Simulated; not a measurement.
## La4Mg3Ni16: what a change of hamiltonian.hubbard, hamiltonian.xc, basis.xc_grid does

Computed with a plane-wave PAW code (scalar-relativistic, PAW set soft_2): PBE, no spin polarisation, 420 eV cutoff, k-mesh 3×3×3. These are the settings of the reference run.

Cell:

```
cell
1.0
     7.1453    0.0000    0.0000
     0.0000   -7.1453    0.0000
     0.0000    0.0000   -7.1453
La Mg Ni
4 3 16
Direct
  0.5274 0.9726 0.5274
  0.9726 0.5274 0.5274
  0.9726 0.9726 0.9726
  0.5274 0.5274 0.9726
  0.2500 0.2500 0.7500
  0.2500 0.7500 0.2500
  0.7500 0.2500 0.2500
  0.6137 0.1373 0.8863
  0.1373 0.6137 0.8863
  0.1277 0.1277 0.3723
  0.6137 0.6137 0.3627
  0.3723 0.1277 0.1277
  0.8863 0.6137 0.1373
  0.8863 0.1373 0.6137
  0.3627 0.6137 0.6137
  0.6137 0.8863 0.1373
  0.1277 0.3723 0.1277
  0.1373 0.8863 0.6137
  0.6137 0.3627 0.6137
  0.3627 0.8863 0.8863
  0.8863 0.3627 0.8863
  0.8863 0.8863 0.3627
  0.3723 0.3723 0.3723
```

The reference run of this cell is solved again as a single point with these keys changed:

| key | reference run | changed run |
| --- | --- | --- |
| hamiltonian.hubbard | not typed | {sites: [{species: Ni, l: d, u_eff: 6.0}], double_counting: amf} |
| hamiltonian.xc | pbe | pbesol |
| basis.xc_grid | 2 | 4 |

Q: How far do the results move?

A: 

| quantity | reference run | changed run |
| --- | --- | --- |
| largest force (eV/Å) | 0.02 | 0.07 |
| gap on the mesh (eV) | 0.00 | 0.00 |

The Hamiltonian isn't the same, so energies aren't compared. It took 17 iterations.

Caveats: the reference run: a metal with Cr, Mn, Fe, Co or Ni was run without spin, and may be magnetic; a single point, atoms not relaxed again; a change of U can also leave the f or d shell in another state.

Cost: 4 timed runs behind this (inputs of 6 to 24 atoms) needed 6.5 to 39 s of wall time each, on 8 threads of Arm Neoverse V2. Of these: PBE single point (24 atoms), 6.5 s; PBE cell relaxation (6 atoms), 14 s; PBE relaxation (23 atoms), 39 s. Launch command: `dft run input.yaml --threads 8 --pin off --max-ram 14336MiB --backend cpu --events-out ev --progress --plain --runs-dir out`. This isn't a like-for-like benchmark. The hosts were shared, so the times are rough. The program was a development build.
